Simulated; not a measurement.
W$_{2}$CS$_{2}$:
```xyz
5
Lattice="3.0481 0.0000 0.0000 -1.5241 2.6397 0.0000 0.0000 0.0000 38.0000" Properties=species:S:1:pos:R:3 pbc="T T F"
S      0.0000     0.0000    16.0487
W      1.5241     0.8799    17.6618
C      0.0000     0.0000    19.0000
W      0.0000     1.7598    20.3382
S      0.0000     0.0000    21.9513
```
Free-standing layer in the xy plane with vacuum along z and no interaction between images.

Relaxed with r²SCAN+D4. Special points in fractions of this cell's reciprocal vectors: Γ (0.000, 0.000, 0.000); M (0.500, 0.000, 0.000); K (0.333, 0.333, 0.000).

### Question
List the band energies nearest the Fermi level at these points for r²SCAN+D4 with spin–orbit coupling in a plane-wave PAW code.

### Answer
In eV from the Fermi level; about four levels below and three above (degenerate sets whole), none deeper than 8.9 eV; points with the same levels are listed once.

```tsv
k	below	above
Γ	-0.06 -0.06 -0.04 -0.04	1.70 1.70 2.61 2.61
M	-1.63 -1.63 -0.05 -0.05	2.68 2.68 2.99 2.99
K	-0.67 -0.67 -0.27 -0.27	1.92 1.92 1.92 1.92
```

Space group P-3m1 (M2XT2 MXene (hcp sites)-type). The layer was typed in or built on a layer type; whether it exists free-standing was not checked. The cell was relaxed with r²SCAN+D4 under the symmetry of its start; whether a distortion lowers the energy is not shown. The run is not spin-polarised. It gives a metal: bands cross the Fermi level away from the listed points, so the space between the levels below and above is not a band gap.

Potentials: the later of the program's two PAW sets.
